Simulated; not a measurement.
The relaxed structure here is a generated cell of GaCuSe2: the first start was made by placing the elements on the sites of a structure type, and the end was not matched to a known phase here, so it may be hypothetical. Known forms of GaCuSe2 include space group No. 122.

One stationary structure of GaCuSe2. Space group Cmcm (No. 63), AFLOW prototype AB2C_oC16_63_c_2c_c (as in SrCuO2). Method: r2SCAN (plane waves to 500 eV, PAW, scalar-relativistic).

```xyz
8
Lattice="1.8518 -10.2986 0.0000 1.8518 10.2986 0.0000 0.0000 0.0000 4.5843" Properties=species:S:1:pos:R:3 pbc="T T T"
Cu     1.8518    -8.9133     3.4382
Cu     1.8518     8.9133     1.1461
Se     1.8518     9.3240     3.4382
Se     1.8518    -9.3240     1.1461
Se     1.8518    -6.5528     3.4382
Se     1.8518     6.5528     1.1461
Ga     1.8518    -3.8490     3.4382
Ga     1.8518     3.8490     1.1461
```

For GaCuSe2, the volume per atom is 21.86 Å³. The band gap is no gap (metallic), the density of states at the Fermi level is about 0.44 states/eV/atom (0.05 eV Fermi–Dirac broadening, 13×13×10 k-mesh) and the shortest distances is Cu–Se 2.33 Å; Ga–Se 2.70 Å; Se–Se 3.01 Å; Cu–Cu 3.60 Å. The k-mesh is 13×13×10.

Band energies at high-symmetry points (eV from the Fermi level; labels of this space group; no spin-orbit coupling), from −5 eV up to 5.0 eV:

```csv
point,energies
Γ,-4.11 -3.72 -3.60 -3.20 -3.10 -3.01 -2.93 -2.91 -2.87 -2.82 -2.76 -2.32 -2.26 -1.52 -1.45 -1.37 -1.16 -0.61 -0.31 0.16 3.26 3.58 4.34
Y,-4.60 -4.13 -3.86 -3.52 -3.21 -3.13 -3.00 -2.97 -2.93 -2.91 -2.87 -2.44 -2.24 -1.86 -1.78 -1.78 -1.15 -1.05 -0.76 -0.74 0.21 2.98 3.00
C0,-4.88 -4.55 -4.48 -3.68 -3.42 -3.09 -3.07 -3.00 -2.98 -2.65 -2.51 -2.45 -2.40 -2.23 -1.80 -1.48 -1.38 -1.08 -0.84 -0.01 0.37 1.62 2.02 2.55 2.65 3.15 3.34
Σ0,-4.88 -4.55 -4.48 -3.68 -3.42 -3.09 -3.07 -3.00 -2.98 -2.65 -2.51 -2.45 -2.40 -2.23 -1.80 -1.48 -1.38 -1.08 -0.84 -0.01 0.37 1.62 2.02 2.55 2.65 3.15 3.34
Z,-4.16 -4.16 -4.03 -4.03 -3.34 -3.34 -2.92 -2.92 -2.83 -2.83 -2.67 -2.67 -0.68 -0.68 0.10 0.10 0.97 0.97 1.94 1.94 3.20 3.20 3.85 3.85 4.60 4.60
A0,-4.84 -4.84 -4.34 -4.34 -4.26 -4.26 -3.27 -3.27 -3.02 -3.02 -2.66 -2.66 -2.20 -2.20 -2.04 -2.04 -1.37 -1.37 1.24 1.24 2.63 2.63 4.58 4.58
E0,-4.84 -4.84 -4.34 -4.34 -4.26 -4.26 -3.27 -3.27 -3.02 -3.02 -2.66 -2.66 -2.20 -2.20 -2.04 -2.04 -1.37 -1.37 1.24 1.24 2.63 2.63 4.58 4.58
T,-4.58 -4.58 -3.34 -3.34 -3.23 -3.23 -2.92 -2.92 -2.82 -2.82 -2.39 -2.39 -0.70 -0.70 0.13 0.13 0.28 0.28 1.51 1.51 3.50 3.50 4.38 4.38 4.52 4.52
```

No spin polarisation in the result.

The run could not lose the symmetry of its start: the end is stationary, and may be a saddle point rather than a minimum.
